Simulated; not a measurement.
## C: from a starting cell to a relaxed one

The start is a generated trial cell of C in the AFLOW prototype A_hP6_194_h (as in C). A full variable-cell relaxation at zero pressure is run with PBE (plane waves to 420 eV, PAW, scalar-relativistic). First-step values are on the input's coarse k-mesh.

Input (later rounds restart from its end on a renewed k-mesh):
Input:
```yaml
crystal:
  lattice:
    - [4.4631101, 0, 0]
    - [-2.2315551, 3.8651668, 0]
    - [0, 0, 2.5390313]
  atoms:
    - { symbol: C, position: [0.44799, 0.89598, 0.25] }
    - { symbol: C, position: [0.55201, 0.44799, 0.75] }
    - { symbol: C, position: [0.10402, 0.55201, 0.25] }
    - { symbol: C, position: [0.55201, 0.10402, 0.75] }
    - { symbol: C, position: [0.44799, 0.55201, 0.25] }
    - { symbol: C, position: [0.89598, 0.44799, 0.75] }
basis: { ecutwfc: 420, ecutrho_ratio: 4, xc_grid: 2, fft_grid_basis: typed }
kpoints: { mp_grid: { grid: [6, 6, 9] } }
hamiltonian:
  xc: pbe
  dispersion: none
  pseudopotentials: { paw: { folder: ./paw }, kind: paw }
scf: { occupations: { method: fermi_dirac, width: 0.05 } }
relax: { f_tol: 0.01, max_steps: 100, cell: { stress_tol: 0.02 } }
output: { forces: true, stress: true }
```

Task: How large is the pressure on the unrelaxed cell, and of which sign?

Result: -2.3 GPa (negative: the cell is under tension).

Task: Which atoms feel the largest initial force, and how large is it?

Result: 0.07 eV/Å, on C1, C2, C3, C4, C5, C6 (atoms numbered as listed).

Task: How much energy is released per atom?

Result: Under 1 meV/atom.

Task: How does the volume change?

Result: -0.6 %, from 7.30 to 7.25 Å³/atom.

Task: How do the shortest distances between atoms change?

Result: The closest pairs of elements (up to four, under 3.6 Å), start → end: C–C 1.50 → 1.50 Å.

The space group stays P6₃/mmc (No. 194) (the run could not lower it); the end is AFLOW prototype A_hP6_194_h (as in C), with 6 atoms in the primitive cell. Final values are on a 9×9×13 k-mesh of the relaxed cell. No spin polarisation in the result.

The run could not lose the symmetry of its start; a randomly shaken copy of 12 atoms returns to this structure.

The relaxed structure here is a generated cell of C: the first start was made by placing the elements on the sites of a structure type, and the end was not matched to a known phase here, so it may be hypothetical. A known form of C has the same space group but another cell.
